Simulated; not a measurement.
GaAs (zinc blende, F-43m) under volume change, PBEsol in a plane-wave PAW code, scaled uniformly.

| V (Å³/atom) | E − E(relaxed) (meV/atom) | P (GPa) | gap on the k-mesh (eV) |
|---|---|---|---|
| 20.611 | (withheld) | (withheld) | (withheld) |
| 21.291 | 19.9 | 4.96 | 0.89 |
| 21.970 | 4.7 | 2.27 | 0.65 |
| 22.650 | 0.0 | 0.01 | 0.42 |
| 23.329 | 4.2 | -1.91 | 0.21 |
| 24.008 | 15.8 | -3.53 | 0.00 |
| 24.688 | (withheld) | (withheld) | (withheld) |

**Question.** Some entries are withheld; supply them.

**Answer.** 
- 24.688, E − E(relaxed) (meV/atom): 33.4
- 24.688, P (GPa): -4.82
- 24.688, gap on the k-mesh (eV): 0.00
- 20.611, E − E(relaxed) (meV/atom): 47.5
- 20.611, P (GPa): 8.14
- 20.611, gap on the k-mesh (eV): 1.14

**Question.** What does a third-order Birch–Murnaghan fit give for V₀, B₀ and B′?

**Answer.** V₀ = 22.65 Å³/atom, B₀ = 69.0 GPa, B′ = 4.8.

Symmetry was held in the PBEsol relaxation. Scalar-relativistic: spin–orbit coupling is off unless named, which matters more the heavier the elements.

Potentials: the later of the program's two PAW sets.
